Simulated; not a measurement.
Task: Name crystals whose computed values (PBEsol (plane waves, PAW)) fall in these windows: highest Γ mode, no LO–TO term (cm⁻¹) 570 to 770; B₀ by P(V) fit (GPa) 120 to 160.

Result: 

```tsv
crystal	highest Γ mode, no LO–TO term (cm⁻¹)	B₀ by P(V) fit (GPa)
Zn3GaNO3, P3m1 (Pearson symbol hP8)	701	139
Zr2TlC, P6_3/mmc (Zr on 4f, Tl on 2c, C on 2a)	582	127
ZnGaNO, P3m1 (Ga on 1b, N on 1b, Zn on 1c, O on 1c)	656	125
```
Others may fit too.

Typed or built starts, not in the databases checked: Zn3GaNO3, P3m1 (Pearson symbol hP8). Standing as an ambient phase not checked: Zr2TlC, P6_3/mmc (Zr on 4f, Tl on 2c, C on 2a); ZnGaNO, P3m1 (Ga on 1b, N on 1b, Zn on 1c, O on 1c). All cells were relaxed under the symmetry of their starts (and spin orders); stability against distortions was not tested throughout. Rows with no word on spin ran without spin polarisation. Spin–orbit coupling is left out wherever it is not named.

Potentials: the earlier of the program's two PAW sets. The files were generated under PBE; for other functionals the program regenerates the frozen cores, and for LDA and PBEsol the local potential too.
